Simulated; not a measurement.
As:
```
CELL_PARAMETERS angstrom
      5.54344     0.00000     0.00000
      0.00000     6.48083     0.00000
      0.00000     0.00000    29.00000
ATOMIC_POSITIONS crystal
  As 0.50000 0.35256 0.52697
  As 0.50000 0.64744 0.47303
  As 0.77096 0.15373 0.47526
  As 0.77096 0.84627 0.52474
  As 0.22904 0.15373 0.47526
  As 0.22904 0.84627 0.52474
```
The layer is periodic in x and y and isolated along z.

Relaxed with r²SCAN+D4.

Question: Tabulate the total density of states from DFT-r²SCAN+D4 with PAW potentials.

Answer: States/eV per cell of 6 atoms, means over 0.25 eV bins, energy of the bin centre from the valence-band maximum.

```csv
E (eV),total
-7.85,3.55
-7.60,4.45
-7.35,0.00
-7.10,0.00
-6.85,0.00
-6.60,0.00
-6.35,0.00
-6.10,0.00
-5.85,0.00
-5.60,0.34
-5.35,1.54
-5.10,0.95
-4.85,0.79
-4.60,1.07
-4.35,2.90
-4.10,5.25
-3.85,3.56
-3.60,5.50
-3.35,3.17
-3.10,3.02
-2.85,4.00
-2.60,3.13
-2.35,3.75
-2.10,2.70
-1.85,3.28
-1.60,5.04
-1.35,6.37
-1.10,3.90
-0.85,4.81
-0.60,5.61
-0.35,1.08
-0.10,0.25
0.15,0.05
0.40,0.56
0.65,0.75
0.90,0.53
1.15,0.61
1.40,1.73
1.65,2.58
1.90,4.73
2.15,3.43
2.40,5.90
2.65,4.68
2.90,2.94
3.15,5.16
3.40,7.46
3.65,4.74
3.90,2.93
4.15,1.41
4.40,1.56
4.65,4.20
4.90,4.94
```

Space group P2/m. The layer was typed in or built on a layer type; whether it exists free-standing was not checked. The r²SCAN+D4 relaxation kept the symmetry of its start; whether a distortion lowers the energy is not shown. Spin–orbit coupling is left out wherever it is not named.

Potentials: the later of the program's two PAW sets.
